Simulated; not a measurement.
AlB2 (space group P6/mmm)

```
CELL_PARAMETERS angstrom
      3.00790     0.00000     0.00000
     -1.50395     2.60492     0.00000
      0.00000     0.00000     3.28978
ATOMIC_POSITIONS crystal
  Al 0.00000 0.00000 0.00000
  B  0.66667 0.33333 0.50000
  B  0.33333 0.66667 0.50000
```

The slice is a (1 -1 0 0) plane (indices of the conventional cell) through the point (0.667, 0.333, 0.500) (fractional), spanned by u = [110] and v = [001] in vectors of this cell: u (3.01 Å) and v (3.29 Å, at 90° to u). It covers one period; positions are fractions (u, v).

All values below come from PBE (plane waves to 420 eV, PAW, scalar-relativistic). k mesh 18×18×14. These are valence fields of a PAW run, semicore shells included where kept as valence: close to a nucleus they are smooth pseudo fields. AlB2 was relaxed with its symmetry unable to fall.

**Question.** Sketch the valence electron density on this plane as a map.

**Answer.** 
```
|34689999877666666667789999864|
|56789998877666666667788999876|
|77899988776665555666778899987|
|88888887766655555566677888888|
|88888877665555555555667788888|
|77777766655554444555566677777|
|66666655554444444444555566666|
|55555554444444444444444555555|
|44444444433333333333344444444|
|33333333333333333333333333333|
|22222222222222222222222222222|
|11111122222222222222222211111|
|11111111111111111111111111111|
|00000011111111111111111100000|
|00000001111110000111111000000|
|00000000111100000011110000000|
|00000001111110000111111000000|
|00000011111111111111111100000|
|11111111111111111111111111111|
|11111122222222222222222211111|
|22222222222222222222222222222|
|33333333333333333333333333333|
|44444444433333333333344444444|
|55555554444444444444444555555|
|66666655554444444444555566666|
|77777766655554444555566677777|
|88888877665555555555667788888|
|88888887766655555566677888888|
|77899988776665555666778899987|
|56789998877666666667788999876|
|34689999877666666667789999864|
|23689999877666666667789999863|
```
Scale: ten equal steps from -0.79 (start of '0') to -0.10 (end of '9'), in the order '0123456789'. Values: log₁₀ of the valence density in e/Å³. The map has 29 points along u (one character each, u = 0 at the left) and 32 along v (v = 0 in the bottom row). The scale is logarithmic, as a density can span decades between atoms and voids.
